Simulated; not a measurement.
NiO (nearly rock salt, R-3m) at seven volumes, DFT-r²SCAN with PAW potentials, shape and atoms relaxed at each. One row is withheld.

| V (Å³/atom) | P (GPa) |
|---|---|
| 8.218 | 25.16 |
| 8.489 | 15.37 |
| 8.760 | ? |
| 9.031 | -0.01 |
| 9.302 | -6.01 |
| 9.573 | -11.12 |
| 9.844 | -15.46 |

**Question.** Fit the shown pressures and predict the withheld one.

**Answer.** P = (3/2)B₀(x^(7/2) − x^(5/2))[1 + (3/4)(B′ − 4)(x − 1)] with x = (V₀/V)^(2/3). Least squares on the six rows gives V₀ = 9.031 Å³/atom, B₀ = 217 GPa, B′ = 4.40. At V = 8.760, x = 1.0205 and P = 7.07 GPa. The run itself gave 7.06 GPa.

The cell lies within 0.08 Å of space group Fm-3m (rock salt), so the lower symmetry may be a remainder of the relaxation or due to the spin order. The cell was relaxed with r²SCAN under the symmetry of its start, as lowered by the spin order. Magnetic state: antiferromagnetic, chosen from 3 collinear starts compared on coarse meshes (ties went to the first, and starts can fall back to one state), not a proven ground state. Textbook magnetic order: antiferromagnetic. Other orbital occupations within this spin state were not tried. No Hubbard U is applied.

Potentials: the earlier of the program's two PAW sets. The files were generated under PBE; for other functionals the program regenerates the frozen cores, and for LDA and PBEsol the local potential too.
